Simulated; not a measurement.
V$_{2}$O$_{3}$:
```cif
data_O18V12
_chemical_formula_sum 'V12 O18'
_space_group_name_H-M_alt 'R-3c :H'
_space_group_IT_number 167
_space_group_name_Hall '-R 3 2"c'
_cell_length_a 4.77418
_cell_length_b 4.77418
_cell_length_c 14.23256
_cell_angle_alpha 90.000
_cell_angle_beta 90.000
_cell_angle_gamma 120.000
loop_
_atom_site_label
_atom_site_type_symbol
_atom_site_symmetry_multiplicity
_atom_site_Wyckoff_symbol
_atom_site_fract_x
_atom_site_fract_y
_atom_site_fract_z
_atom_site_occupancy
V1 V 12 c 0.00000 0.00000 0.16028 1
O1 O 18 e 0.32567 0.32567 0.75000 1
```
(The calculation used a cell of 10 atoms; values per cell refer to that cell.)
The run is spin-polarised.

Relaxed at zero pressure with the unnamed program at the PBEsol level (PAW).

Question: The volume is raised by 9 % and shape and atoms relax at that volume. What pressure results, and how do the axes share the change?

Answer: -17.9 GPa; a 3.4 %, b 3.4 %, c 1.9 %; the energy rises by 51 meV/atom.

Question: Give the new structure.

Answer: 
Space group R-3c, hexagonal axes (No. 167); a = 4.938 Å, b = 4.938 Å, c = 14.502 Å, α = 90.00°, β = 90.00°, γ = 120.00°

| atom | site | symmetry | x | y | z |
|---|---|---|---|---|---|
| V | 12c | 3. | 0.0000 | 0.0000 | 0.1597 |
| O | 18e | .2 | 0.3203 | 0.3203 | 0.7500 |

The phase is kept; no other phase was compared at this pressure.

Symmetry was held in the PBEsol relaxation. Magnetic state: ferromagnetic, chosen from 5 collinear starts compared on coarse meshes (ties went to the first, and starts can fall back to one state), not a proven ground state. No Hubbard U is applied.

Potentials: the later of the program's two PAW sets.
